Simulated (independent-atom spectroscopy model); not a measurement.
# Ba₂VCu₃S₆: ion backscattering

Material: Ba₂VCu₃S₆, density 4.404 g/cm³ (from a DFT-relaxed cell). Calculated for a thin film: kinematic factor at the mean atomic weight, Rutherford cross section in the laboratory frame with L'Ecuyer screening, area = atoms × cross section. Energy loss, isotope splitting and nuclear resonances are left out, resolution is ideal, and atoms about as light as the ion give no peak.

Conditions: 1 MeV ⁴He ions, scattering angle 160°.

| energy (keV) | assignment | relative intensity | kinematic factor | cross section (b/sr) |
| --- | --- | --- | --- | --- |
| 615 | S | 24.2 | 0.6145 | 1.36 |
| 737 | V | 8.5 | 0.7368 | 2.86 |
| 783 | Cu | 40.5 | 0.7830 | 4.56 |
| 893 | Ba | 100.0 | 0.8931 | 16.9 |

**Question.** How do the shares of the listed intensity compare with the atomic fractions?

**Answer.** Ba: 57.7 % of the intensity, 16.7 % of the atoms; Cu: 23.4 % of the intensity, 25.0 % of the atoms; S: 14.0 % of the intensity, 50.0 % of the atoms; V: 4.9 % of the intensity, 8.3 % of the atoms. The Rutherford cross section grows roughly as Z².
